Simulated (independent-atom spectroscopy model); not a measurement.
**X-ray reflectivity of GaN / ZnO / Si**

Simulated: specular X-ray reflectivity by Parratt recursion with Névot-Croce roughness and Henke factors; no beam divergence or background; θ is the grazing angle of incidence, not 2θ. Photon energy 17479.3 eV; layers from the top.

| layer | density (g/cm³) | thickness (nm) | roughness of its top (nm) |
| --- | --- | --- | --- |
| GaN | 5.49 | 2.98 | 0.55 |
| ZnO | 4.79 | 32.1 | 0.6 |
| Si | 2.33 | substrate | 0.14 |

(θ (°), log₁₀ R): (0.060, -0.02), (0.070, -0.02), (0.080, -0.02), (0.090, -0.03), (0.100, -0.04), (0.110, -0.04), (0.120, -0.06), (0.130, -0.08), (0.140, -0.16), (0.150, -0.68), (0.160, -0.74), (0.170, -0.83), (0.180, -1.51), (0.190, -1.40), (0.200, -1.20), (0.210, -1.41), (0.220, -1.98), (0.230, -1.97), (0.240, -1.66), (0.250, -1.68), (0.260, -2.00), (0.270, -2.52), (0.280, -2.29), (0.290, -2.02), (0.300, -2.05), (0.310, -2.34), (0.320, -2.86), (0.330, -2.71), (0.340, -2.39), (0.350, -2.35), (0.360, -2.56), (0.370, -3.05), (0.380, -3.21), (0.390, -2.80), (0.400, -2.64), (0.410, -2.75), (0.420, -3.12), (0.430, -3.66), (0.440, -3.29), (0.450, -2.98), (0.460, -2.96), (0.470, -3.19), (0.480, -3.76), (0.490, -3.94), (0.500, -3.41), (0.510, -3.22), (0.520, -3.30), (0.530, -3.68), (0.540, -4.48), (0.550, -3.99), (0.560, -3.56), (0.570, -3.48), (0.580, -3.68), (0.590, -4.27), (0.600, -4.90), (0.610, -4.03), (0.620, -3.74), (0.630, -3.77), (0.640, -4.09), (0.650, -5.08)

The reflectivity stays below one half from 0.15° on. Away from its ends the grid shows 9 minima deeper than 0.02 in log₁₀ R, and log₁₀ R is -5.1 at 0.65°.
